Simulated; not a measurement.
B6P:
```
CELL_PARAMETERS angstrom
      2.98484     1.72330     3.92948
     -2.98484     1.72330     3.92948
      0.00000    -3.44660     3.92948
ATOMIC_POSITIONS crystal
  B  0.18383 0.71754 0.18383
  B  0.81617 0.28246 0.81617
  B  0.18383 0.18383 0.71754
  B  0.81617 0.81617 0.28246
  B  0.71754 0.18383 0.18383
  B  0.28246 0.81617 0.81617
  B  0.01324 0.32623 0.01324
  B  0.98676 0.67377 0.98676
  B  0.01324 0.01324 0.32623
  B  0.98676 0.98676 0.67377
  B  0.32623 0.01324 0.01324
  B  0.67377 0.98676 0.98676
  P  0.40505 0.40505 0.40505
  P  0.59495 0.59495 0.59495
```

Relaxed with PBEsol. Special points in fractions of this cell's reciprocal vectors: Γ (0.000, 0.000, 0.000); T (0.500, 0.500, 0.500); H2 (0.705, 0.295, 0.500); H0 (0.500, -0.295, 0.295); L (0.500, 0.000, 0.000); S0 (0.397, -0.397, 0.000); S2 (0.603, 0.000, 0.397); F (0.500, 0.000, 0.500).

**Question.** List the band energies nearest the valence-band maximum at these points for PBEsol in a plane-wave PAW code.

**Answer.** In eV from the valence-band maximum; about four levels below and three above (degenerate sets whole), none deeper than 8.9 eV; points with the same levels are listed once.

```tsv
k	below	above
Γ	-0.47 -0.47 -0.02 -0.02	4.32 4.37 4.37
T	-1.15 -1.15 -0.85 -0.85 -0.08	2.97 3.64 3.78
H2	-1.62 -1.38 -1.36 -0.79	3.53 3.73 4.51
L	-1.77 -1.38 -1.32 -0.03	2.39 3.80 4.13
S0	-1.75 -1.65 -0.99 -0.35	3.24 3.68 4.33
F	-1.67 -1.43 -0.81 -0.37	3.22 4.26 4.47
```

Space group R-3m. The workflow started from a Materials Project entry (that database holds measured and hypothetical structures alike); the Crystallography Open Database copy checked does not list it. Whether it is the stable phase at ambient conditions was not checked. The PBEsol relaxation kept the symmetry of its start; whether a distortion lowers the energy is not shown.

Potentials: the later of the program's two PAW sets.
